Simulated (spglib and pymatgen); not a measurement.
A powder of K4Br2O is tetragonal.

Simulated powder pattern, Cu Kα1, λ = 1.54056 Å (kinematic, ideal powder, no thermal factors, no anomalous dispersion; the 18 strongest lines at most, above 1 %, up to 2θ = 90°):

```json
[
 {"2θ (°)": "21.53", "I/Imax (%)": "11"},
 {"2θ (°)": "23.67", "I/Imax (%)": "24"},
 {"2θ (°)": "24.46", "I/Imax (%)": "49"},
 {"2θ (°)": "26.77", "I/Imax (%)": "43"},
 {"2θ (°)": "32.53", "I/Imax (%)": "28"},
 {"2θ (°)": "32.81", "I/Imax (%)": "100"},
 {"2θ (°)": "34.86", "I/Imax (%)": "68"},
 {"2θ (°)": "41.12", "I/Imax (%)": "9.8"},
 {"2θ (°)": "42.57", "I/Imax (%)": "10"},
 {"2θ (°)": "48.43", "I/Imax (%)": "33"},
 {"2θ (°)": "50.13", "I/Imax (%)": "22"},
 {"2θ (°)": "56.55", "I/Imax (%)": "8.8"},
 {"2θ (°)": "57.21", "I/Imax (%)": "9.4"},
 {"2θ (°)": "61.05", "I/Imax (%)": "15"},
 {"2θ (°)": "61.21", "I/Imax (%)": "30"},
 {"2θ (°)": "61.68", "I/Imax (%)": "17"},
 {"2θ (°)": "83.37", "I/Imax (%)": "15"},
 {"2θ (°)": "84.11", "I/Imax (%)": "9.1"}
]
```

Task: Assign Miller indices and find the cell.

Result: Centring I, a = 5.1425 Å, b = 5.1425 Å, c = 16.4995 Å, α = 90.00°, β = 90.00°, γ = 90.00°. Lines: 21.53° (004), 23.67° (103), 24.46° (110), 26.77° (112), 32.53° (006), 32.81° (114), 34.86° (200), 41.12° (116), 42.57° (213), 48.43° (206), 50.13° (220), 56.55° (310), 57.21° (208), 61.05° (226), 61.21° (314), 61.68° (1 1 10), 83.37° (3 1 10), 84.11° (420). The structure behind the pattern has space group I4/mmm (No. 139); the lines alone need not fix it.

Structure: Materials Project mp-28627, relaxed with DFT. By spglib and pymatgen, symprec 0.01 Å.
